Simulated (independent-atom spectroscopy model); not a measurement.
Simulated: refractive index n = 1 − δ + i β from Henke atomic scattering factors, independent atoms; the tables cover 30 eV to 30 keV.

The intended calculation: Ba₂SrV₂O₈, density 4.708 g/cm³, photon energy 2984.3 eV.

Question: The run returned δ = 9.223e-06 and β = 1.214e-06. What was wrong with the input?

Answer: The density was typed ten times too small, and δ and β scale with it. The sound input gives δ = 9.223e-05 and β = 1.214e-05. The typed input was:

```yaml
formula: Ba2SrV2O8
density: 0.4708   # g/cm3
photon_energy: 2984.3   # eV
```
